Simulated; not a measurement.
## Al3Ni2 and its competing phases

Method: DFT PBE, scalar-relativistic, plane waves, PAW. Settings: cutoff 420 eV, Γ-centred meshes spaced at most about 0.3 Å⁻¹, and about 0.25 Å⁻¹ or finer for metals (2π included), Gaussian smearing. No spin polarisation.

Formation energies are uncorrected and refer to the elements' standard structures at the same level.

All energies are static (0 K, no zero-point motion).

The competitors are the elements and 8 reference phases of this chemical system (from databases or known types: Al2Ni3, Al3Ni, Al3Ni2, Al3Ni5, Al4Ni3, AlNi, AlNi2, AlNi3), relaxed at the same level; other known phases may be missing.

The candidate was reached from: random cell.

```cif
data_structure
_symmetry_space_group_name_H-M 'P 1'
_symmetry_Int_Tables_number 1
_cell_length_a 3.8419
_cell_length_b 3.8419
_cell_length_c 7.8214
_cell_angle_alpha 90.000
_cell_angle_beta 90.000
_cell_angle_gamma 120.000
_cell_volume 99.98
loop_
_atom_site_label
_atom_site_type_symbol
_atom_site_fract_x
_atom_site_fract_y
_atom_site_fract_z
_atom_site_occupancy
Al1 Al 0.00000 0.00000 0.16969 1
Al2 Al 0.00000 0.00000 0.83031 1
Al3 Al 0.00000 0.00000 0.50000 1
Ni1 Ni 0.33333 0.66667 0.00000 1
Ni2 Ni 0.66667 0.33333 0.00000 1
```

Problem. Where does it stand against these competitors?

Solution. Not the lowest form: another structure of the same formula lies lower. Its formation energy is 0.201 eV/atom. The lowest competing phase at this composition is this:

```json
{"phase": "Al3Ni2", "space group": "P-3m1 (No. 164)", "source": "Materials Project", "share of atoms": "1.0000", "ΔE_f (eV/atom)": "-0.612"}
```

The candidate lies 0.81 eV/atom above this phase. The candidate matches no cell in the subsets of the Crystallography Open Database and the Materials Project at hand. The margin is far too high for a likely synthesis.
